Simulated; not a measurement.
Input:

Input:
```yaml
crystal:
  lattice:
    - [1.6634367969, -6.4365224521, 0.0]
    - [1.6634367969, 6.4365224521, 0.0]
    - [0.0, 0.0, 5.9916828825]
  atoms:
    - { symbol: W, position: [0.8980830078, 0.1019169922, 0.5009565231] }
    - { symbol: W, position: [0.1019169922, 0.8980830078, 0.0009565231] }
    - { symbol: Sb, position: [0.5594966486, 0.4405033514, 0.3608515474] }
    - { symbol: Sb, position: [0.4405033514, 0.5594966486, 0.8608515474] }
    - { symbol: Sb, position: [0.2916485132, 0.7083514868, 0.2132019295] }
    - { symbol: Sb, position: [0.7083514868, 0.2916485132, 0.7132019295] }
kpoints:
  mp_grid: { grid: [13, 13, 7] }
basis: { xc_grid: 2 }
hamiltonian:
  xc: pbesol
  pseudopotentials: { kind: paw }
scf:
  occupations: { method: gaussian, width: 0.05 }
relax:
  f_tol: 0.002
  max_steps: 60
  cell: { stress_tol: 0.008 }
output: { eigenvalues: true }
```

Output (shortened):

```
Pseudopotential: W, paw, valence charge 14
Pseudopotential: Sb, paw, valence charge 15
Functional definition: PBEsol
Crystal: 6 atoms, lattice volume = 128.303 Å³
Basis set: ecut = 420 eV, 2501 PW (Γ), exchange–correlation on 90×90×90 points (8 copies of the dense FFT grid, shifted against one another)
Bands: 53, of which v1, the nominal top of the filled ones, is band 44 counted from 1 (43 counted from 0)
Symmetry: 4 space group operations
Space group: Cmc21 (ITA 36), of the structure as read, at distance tolerance 5.0e-5 Å
k-points: 196 of 1183 (time reversal used)
SCF 1 converged in 7 iterations: F = -46143.608065 eV  dr2 = 2.23e-8
relax step   1: F+E_penalty+E_count = -46143.60806456 eV  Δ(F+E_penalty+E_count) = +0.000e0 eV  max|allowed force component| = 6.175e-2 eV/Å  Δτ_max = 0.0000 Å  P = -0.049 GPa  Ω = 128.303 Å³  (7 SCF iters, dr2 threshold 1.00e-7 eV, accepted)
Crystal: 6 atoms, lattice volume = 128.065 Å³
Basis set: ecut = 420 eV, 2493 PW (Γ), exchange–correlation on 90×90×90 points (8 copies of the dense FFT grid, shifted against one another)
SCF 2 converged in 6 iterations: F = -46143.608143 eV  dr2 = 1.71e-8
relax step   2: F+E_penalty+E_count = -46143.60814291 eV  Δ(F+E_penalty+E_count) = -7.834e-5 eV  max|allowed force component| = 7.189e-2 eV/Å  Δτ_max = 0.0172 Å  P = +0.128 GPa  Ω = 128.065 Å³  energy of the carried Pulay correction = +8.010e-5 eV  (6 SCF …
Crystal: 6 atoms, lattice volume = 128.230 Å³
Basis set: ecut = 420 eV, 2499 PW (Γ), exchange–correlation on 90×90×90 points (8 copies of the dense FFT grid, shifted against one another)
SCF 3 converged in 9 iterations: F = -46143.609001 eV  dr2 = 1.16e-12
relax step   3: F+E_penalty+E_count = -46143.60900119 eV  Δ(F+E_penalty+E_count) = -9.366e-4 eV  max|allowed force component| = 9.682e-3 eV/Å  Δτ_max = 0.0080 Å  P = +0.009 GPa  Ω = 128.230 Å³  energy of the carried Pulay correction = +2.470e-5 eV  (9 SCF iters, accepted)
Crystal: 6 atoms, lattice volume = 128.160 Å³
SCF 4 converged in 6 iterations: F = -46143.609796 eV  dr2 = 4.26e-9
relax step   4: F+E_penalty+E_count = -46143.60979623 eV  Δ(F+E_penalty+E_count) = -7.950e-4 eV  max|allowed force component| = 3.391e-2 eV/Å  Δτ_max = 0.0109 Å  P = +0.032 GPa  Ω = 128.160 Å³  energy of the carried Pulay correction = +4.831e-5 eV  (6 SCF …
Crystal: 6 atoms, lattice volume = 128.189 Å³
SCF 5 converged in 6 iterations: F = -46143.610084 eV  dr2 = 5.25e-9
relax step   5: F+E_penalty+E_count = -46143.61008354 eV  Δ(F+E_penalty+E_count) = -2.873e-4 eV  max|allowed force component| = 3.269e-2 eV/Å  Δτ_max = 0.0101 Å  P = -0.037 GPa  Ω = 128.189 Å³  energy of the carried Pulay correction = +3.842e-5 eV  (6 SCF …
Crystal: 6 atoms, lattice volume = 128.169 Å³
SCF 6 converged in 6 iterations: F = -46143.610356 eV  dr2 = 1.03e-9
relax step   6: F+E_penalty+E_count = -46143.61035625 eV  Δ(F+E_penalty+E_count) = -2.727e-4 eV  max|allowed force component| = 1.407e-3 eV/Å  Δτ_max = 0.0045 Å  P = +0.006 GPa  Ω = 128.169 Å³  energy of the carried Pulay correction = +4.524e-5 eV  (6 SCF …
Crystal: 6 atoms, lattice volume = 128.179 Å³
SCF 7 converged in 6 iterations: F = -46143.610356 eV  dr2 = 2.01e-11
relax step   7: F+E_penalty+E_count = -46143.61035591 eV  Δ(F+E_penalty+E_count) = +3.407e-7 eV  max|allowed force component| = 2.466e-4 eV/Å  Δτ_max = 0.0006 Å  P = -0.003 GPa  Ω = 128.179 Å³  energy of the carried Pulay correction = +4.180e-5 eV  (6 SCF …
Crystal: 6 atoms, lattice volume = 128.179 Å³
Basis set: ecut = 420 eV, 2499 PW (Γ), exchange–correlation on 90×90×80 points (8 copies of the dense FFT grid, shifted against one another)
SCF 8 converged in 9 iterations: F = -46143.610320 eV  dr2 = 5.75e-17
relax step   8: F+E_penalty+E_count = -46143.61031981 eV  Δ(F+E_penalty+E_count) = +3.610e-5 eV  max|allowed force component| = 2.541e-4 eV/Å  Δτ_max = 0.0000 Å  P = -0.003 GPa  Ω = 128.179 Å³  stress off target by 3.53e-3 GPa  SCF on the basis re-selected at …
SCF converged after 9 iterations
Stability not checked: this state was not tested for a lower state beside it, because too few of the mixer's solves of this state at the end of the SCF gave a …
Free energy (F): -46143.610320 eV
Harris-Foulkes:  -46143.610320 eV  (|F-HF|=1.46e-11)
Internal energy: -46143.608316 eV  (E = F + TS)
E sigma→0 (E₀):  -46143.609318 eV
Entropy (-TS):   -0.002004 eV (-0.334 meV/atom)
Fermi energy:    15.415695 eV
--- Per-component energies (eV) ---
  E_band       = -708.777931
  E_kinetic    = 1741.227040
  E_local      = -6987.049630  (includes V_loc(G=0)·N_el)
  E_nonlocal   = 1474.096861
  E_hartree    = 3088.998074
  E_xc         = -1083.048715
  E_vxc        = -867.792880  (∫ρ·V_xc dr)
  E_paw        = -34880.709224  (= ΣΔE_a)
  E_vpaw       = -2247.255338  (= ΣTr[D̂ρ^β])
  E_aug_tail   = -0.000131  (compensation charges beyond the density's cutoff)
  E_ewald      = -9498.893603
  E_core_change = 1.771012  (= ΣΔE_core)
  E_smearing   = -0.002004  (= −TS)
  E_closure    =  0.000000  (closes the sum)
  Σ components = -46143.610320   (vs F -46143.610320, Δ=0.00e0)
--- Forces (eV/Å), atoms counted from 1 ---
  atom   1  W      0.00000000    -0.00015312    -0.00025409
  atom   2  W      0.00000000     0.00015312    -0.00025409
  atom   3  Sb     0.00000000    -0.00004424     0.00024266
  atom   4  Sb     0.00000000     0.00004424     0.00024266
  atom   5  Sb     0.00000000    -0.00020847     0.00001143
  atom   6  Sb     0.00000000     0.00020847     0.00001143
  max |Σ_I F_I| component: 8.23e-10 eV/Å
--- Stress (GPa, compression-positive) ---
       -0.002534       0.000000       0.000000
        0.000000      -0.003530       0.000000
        0.000000       0.000000      -0.002683
  P = ⅓ Tr σ = -0.0029 GPa (-0.029 kbar)
--- Band table (eV; the first three rows and the last of 196) ---
  k-point 0: bands = ["-58.4256", "-58.4253", "-22.7616", "-22.7614", "-22.7036", "-22.6903", "-22.6596", "-22.6494", "-13.7511", "-13.7465", "-13.6567", "-13.6401", "-13.6387", "-13.6292", "-13.6090", "-13.6037", "-13.5967", "-13.5890", "-13.5889", …
  k-point 1: bands = ["-58.4256", "-58.4253", "-22.7616", "-22.7614", "-22.7031", "-22.6912", "-22.6590", "-22.6499", "-13.7509", "-13.7470", "-13.6559", "-13.6407", "-13.6382", "-13.6291", "-13.6104", "-13.6044", "-13.5961", "-13.5901", "-13.5894", …
  k-point 2: bands = ["-58.4256", "-58.4253", "-22.7615", "-22.7614", "-22.7015", "-22.6933", "-22.6573", "-22.6511", "-13.7506", "-13.7482", "-13.6536", "-13.6428", "-13.6363", "-13.6291", "-13.6130", "-13.6073", "-13.5932", "-13.5911", "-13.5900", …
  k-point 195: bands = ["-58.4255", "-58.4254", "-22.7617", "-22.7613", "-22.6992", "-22.6973", "-22.6538", "-22.6529", "-13.7477", "-13.7463", "-13.6525", "-13.6466", "-13.6389", "-13.6379", "-13.6150", "-13.6139", "-13.5883", "-13.5870", "-13.5846", …
--- Relaxed structure (7 steps of the walk, 6 accepted, 1 SCFs on fresh bases) ---
  F+E_penalty+E_count = -46143.61031981 eV   max|allowed force component| = 2.541e-4 eV/Å   (the final SCF, on the basis selected at the relaxed cell)
  cell:  # Å, volume = 128.1789 Å³
    - [1.6804579440922658, -6.416415736691897, 3.969732905210837e-18]
    - [1.6804579440922658, 6.416415736691897, -3.969732905210837e-18]
    - [0.0, -3.695377569682596e-18, 5.94382998268957]
  atoms:
    - { symbol: W, position: [0.8997673876322507, 0.10023261236774944, 0.49938351267775444] }
    - { symbol: W, position: [0.10023261236774944, 0.8997673876322507, -0.0006164873222457146] }
    - { symbol: Sb, position: [0.560425646914775, 0.43957435308522513, 0.36104768453745617] }
    - { symbol: Sb, position: [0.43957435308522513, 0.560425646914775, 0.8610476845374564] }
    - { symbol: Sb, position: [0.2909755425320585, 0.7090244574679415, 0.2145788027847894] }
    - { symbol: Sb, position: [0.7090244574679415, 0.2909755425320585, 0.7145788027847895] }
```

Cost: very roughly 9 core-minutes on shared cores.

Space group Cmc2_1. The start of the workflow was typed in or built on a structure type; neither database checked (COD, Materials Project) lists it. Its standing as an ambient phase is unchecked. The PBEsol relaxation kept the symmetry of its start; whether a distortion lowers the energy is not shown. No spin polarisation was allowed. Its formation energy is positive at this level, so the cell may be metastable or incomplete. Scalar-relativistic: spin–orbit coupling is off unless named, which matters more the heavier the elements.

Potentials: the later of the program's two PAW sets.

The program is a plane-wave DFT code.
